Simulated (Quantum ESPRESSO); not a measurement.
## Quadrupole interaction in Na$_{3}$PS$_{4}$

```yaml
crystal:
  lattice:
    - [-3.47334, 3.47334, 3.47334]
    - [3.47334, -3.47334, 3.47334]
    - [3.47334, 3.47334, -3.47334]
  atoms:
    - { symbol: Na, position: [0.00000, 0.50000, 0.50000] }
    - { symbol: Na, position: [0.50000, 0.00000, 0.50000] }
    - { symbol: Na, position: [0.50000, 0.50000, 0.00000] }
    - { symbol: P, position: [0.00000, 0.00000, 0.00000] }
    - { symbol: S, position: [0.34168, 0.00000, 0.00000] }
    - { symbol: S, position: [0.00000, 0.00000, 0.34168] }
    - { symbol: S, position: [0.00000, 0.34168, 0.00000] }
    - { symbol: S, position: [0.65832, 0.65832, 0.65832] }
```
Geometry: a computed entry of the Materials Project; it was not checked against measured cells. It is Na3PS4 in I-43m; whether this form has been observed was not checked. Stability against distortions was not tested. Forces on the atoms reach 0.16 eV/Å at this level.

Principal values are ordered |Vxx| ≤ |Vyy| ≤ |Vzz|, η = (Vxx − Vyy)/Vzz, and C_Q = eQVzz/h is given by its size. Cores are frozen. Against all-electron runs on small test molecules, this scheme's |Vzz| missed by −3 % on S. Na had no test against all-electron runs. The structure is static (0 K, no zero-point motion).

Quadrupole moments taken as inputs (sizes, barn, from the tables of PySCF and pymatgen): ²³Na 0.104, ³³S 0.0678.

What do the calculations give at each independent site (field gradients by a PBE PAW density (pw.x of a modified build of Quantum ESPRESSO, JTH datasets) with the all-electron reconstruction of Petrilli and co-workers, 30 Ha, k-mesh 5×5×5 through Γ)?


```tsv
site	site symmetry	Vzz (a.u.)	η_Q	∣C_Q∣ (MHz)
Na (atoms 1, 2, 3)	-42m	-0.117	0.00	2.85 (²³Na)
P (atom 4)	-43m	0	–	–
S (atoms 5, 6, 7, 8)	3m	1.924	0.00	30.6 (³³S)
```
